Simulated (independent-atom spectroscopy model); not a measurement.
# K₄ZnP₂: calculated X-ray and electron spectroscopy data

Density 1.949 g/cm³ (from a cell in the Crystallography Open Database); formula mass 284 g/mol; mass fractions K 55.1 %, Zn 23.0 %, P 21.8 %.

**Photoelectron survey.** Peak areas are calculated for a homogeneous solid (computed cross sections, dipole angular factors, TPP-2M paths, tabulated binding energies of the elements, no chemical shifts). The TPP-2M gap parameter is set to 0, which shortens the paths if the solid is an insulator. The tabulated P 2p energy lies about 5 eV above that of elemental phosphorus, near the values of phosphates. At this photon energy non-dipole terms are ignored and TPP-2M is extrapolated. Listed are full shells bound by more than 14 eV, with kinetic energy above 150 eV and area above 1 % of the strongest (a doublet is listed only if both partners pass the cuts on binding and kinetic energy, and then whole if its stronger partner passes 1 %); Auger lines and the 2s levels of N, O and F are left out, and shallow levels are bands in real solids.

Conditions: photon energy 9251.7 eV, 54.7° between source and analyser.

```csv
binding energy (eV),assignment,relative intensity
34.8,K 3s,1.3
139.8,Zn 3s,1.9
189.3,P 2s,2.0
294.6,K 2p3/2,2.0
297.3,K 2p1/2,1.1
378.6,K 2s,10.2
1021.8,Zn 2p3/2,6.2
1044.9,Zn 2p1/2,3.4
1196.2,Zn 2s,11.5
2145.5,P 1s,24.9
3608.4,K 1s,100.0
```

**Core-loss edges.** Simulated for a thin specimen: atoms × partial cross section (first Born approximation, Dirac-Hartree-Slater continuum), single scattering, no white lines or giant resonances. The tabulated P 2p energy lies about 5 eV above that of elemental phosphorus, near the values of phosphates. Listed are K, p, d and f edges from 35 to 3200 eV; where a pair is split by more than 0.35 of the window only the lower edge is given, and overlap of windows is ignored.

Conditions: 100 keV beam, collection semi-angle 50 mrad, window 100 eV.

```csv
edge (eV),assignment,relative intensity,cross section (b)
89,"Zn M2,3",18.7,38700
135,"P L2,3",100.0,103000
295,"K L2,3",66.7,34400
1022,"Zn L2,3",1.1,2290
2146,P K,0.11,114
```

**Photon attenuation.** Computed as the mass-weighted sum of elemental attenuation coefficients from the Elam tables.

```
hν (keV)  μ/ρ (cm²/g)  half-value layer (mm)  photo (%)  coherent (%)  incoherent (%)
    2.02        951.1                0.00374       99.7           0.3             0.0
       5        397.3                0.00895       99.5           0.5             0.0
    19.7        16.45                  0.216       96.8           2.5             0.8
      20        15.77                  0.226       96.7           2.5             0.8
      30        5.033                  0.707       93.0           4.3             2.7
   140.5       0.1838                   19.3       23.1           8.1            68.8
     150       0.1724                   20.6       20.1           7.6            72.3
     200       0.1373                   25.9       10.5           5.5            84.0
     292       0.1104                   32.2        4.2           3.3            92.5
     300       0.1088                   32.7        3.9           3.2            92.9
```

**X-ray optical constants.** Computed refractive index n = 1 − δ + iβ (Henke tables, independent atoms, no near-edge structure). The attenuation length counts photoabsorption alone, and no critical angle is given where β exceeds 0.3 δ.

```
hν (eV)          δ          β  attenuation length (μm)  critical angle (°)
    269  2.027e-03  1.340e-03                    0.274                   –
    406  1.687e-03  1.196e-03                    0.203                   –
    447  1.513e-03  8.973e-04                    0.246                   –
  929.7  3.889e-04  7.548e-05                     1.41                1.60
 1486.7  1.652e-04  2.760e-05                     2.40                1.04
   1740  1.207e-04  1.582e-05                     3.58               0.890
   8530  5.344e-06  2.106e-07                     54.9               0.187
 9251.7  4.506e-06  1.540e-07                     69.3               0.172
12398.4  2.547e-06  9.358e-08                     85.0               0.129
```

The total electron density is 0.563 per Å³.
